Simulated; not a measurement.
## AcOs2 (MoPt2-type structure)

The computed numbers are results of LDA, scalar-relativistic (no spin polarisation) in a plane-wave PAW code at 600 eV, Γ-centred 12×12×12 mesh, 0.05 eV Gaussian smearing. The datasets are the program's generated set soft_2.

```
Ac Os
1.0
    -1.49446    2.52671    4.26519
     1.49446   -2.52671    4.26519
     1.49446    2.52671   -4.26519
Ac Os
1 2
Direct
  0.00000 0.00000 0.00000
  0.63363 0.63363 0.00000
  0.36637 0.36637 0.00000
```

The structure was built from a prototype; whether the compound forms in it isn't claimed.

Cell and atoms are those of this level's equilibrium.

Path: Γ–X–F2 | Σ0–Γ–Y0 | U0–X | Γ–R–W–S–Γ–T–W, with Γ = (0.000, 0.000, 0.000), X = (0.500, 0.500, -0.500), F2 = (0.281, 0.719, -0.281), Σ0 = (-0.281, 0.281, 0.281), Y0 = (0.338, -0.338, 0.338), U0 = (0.662, 0.338, -0.338), R = (0.000, 0.500, 0.000), W = (0.250, 0.250, 0.250), S = (0.500, 0.000, 0.000), T = (0.000, 0.000, 0.500) in reciprocal vectors of the calculation's cell.

Q: Is it a metal or an insulator, and if it has a gap, where are the band edges on this path?

A: A metal: bands cross the Fermi level.

Levels between -3 and 2 eV from the Fermi level at the path's named points:
```tsv
point	below E_F (eV)	above E_F (eV)
Γ	-2.69 -2.31 -2.06 -1.14 -0.78 -0.39	0.40 0.86 0.86 1.72
X	-2.34 -1.41 -0.64 -0.21	0.25 0.45 1.00 1.26
F2 and Σ0	-2.81 -1.89 -1.78 -0.10 -0.01	0.71 0.78 1.58
Y0 and U0	-2.34 -1.88 -1.56 -0.44 -0.41 -0.15	0.08 0.60 1.27 1.51
R	-2.76 -2.39 -2.16 -0.54 -0.47	0.46 1.23 1.68
W	-1.67 -1.25 -1.15 -1.12	0.06 0.28 1.91
S	-2.31 -2.05 -2.01 -1.70 -0.53	0.03 0.10 0.29 1.16
T	-2.75 -2.21 -0.81	0.02 1.07 1.33 1.62
```

The calculation's cell holds 53 valence electrons, an odd number. Without magnetic order each band takes two, so one stays part-filled and the crystal must be a metal. (Only strong correlation, outside this picture, could make a Mott insulator of it.)

No spin–orbit coupling, a notable omission for heavy elements.

Run time: the LDA single point behind this (3 atoms in its input) took 23 s of wall time on 4 threads (processor not recorded). The program was a development build.
